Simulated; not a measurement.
## A decomposition energy, worked out: Te2Mo2Pt

The calculation used DFT PBE, scalar-relativistic, plane waves, PAW. All cells share a 420 eV cutoff and Γ-centred k meshes spaced about 0.3 Å⁻¹ or finer (0.25 for metals, 2π included). No spin polarisation.

Formation energies are uncorrected and refer to the elements' standard structures at the same level.

Temperature and zero-point effects are left out. No dispersion correction is applied, so the spacing and binding between layers, chains or molecules are poorly described (Te2Mo P6_3/mmc). These runs have no spin–orbit coupling, which can matter for Pt and Te. The reference form of Te is held partly by dispersion forces, which this level lacks.

A trial structure of Te2Mo2Pt (reached from: random cell; relaxed: space group P-6m2 (No. 187), a = 4.085 Å, c = 8.972 Å) has a formation energy of 0.069 eV/atom. At its composition the lowest mixture among the elements and 10 reference phases computed alike (others may be missing) consists of these:

```csv
phase,source,ΔE_f (eV/atom)
MoPt (Pmma),Materials Project,-0.328
Te2Mo (P6_3/mmc),Materials Project,-0.267
```

Question: Write the balanced decomposition and find its energy per atom, per formula unit and per mole of formula units.

Answer: Balancing Te, Mo and Pt gives Te2Mo2Pt → MoPt + Te2Mo. The left side holds 5 atoms, and the products take 2/5 (MoPt) and 3/5 (Te2Mo) of them. The mixture therefore lies at 2/5 × (-0.328) + 3/5 × (-0.267) = -0.291 eV/atom. The reaction energy is -0.291 − (0.069) = -0.360 eV/atom. Times 5 atoms that is -1.800 eV per Te2Mo2Pt, and times 96.485 it is -174 kJ per mole of Te2Mo2Pt. Decomposition is downhill, so the trial structure is unstable against this mixture.
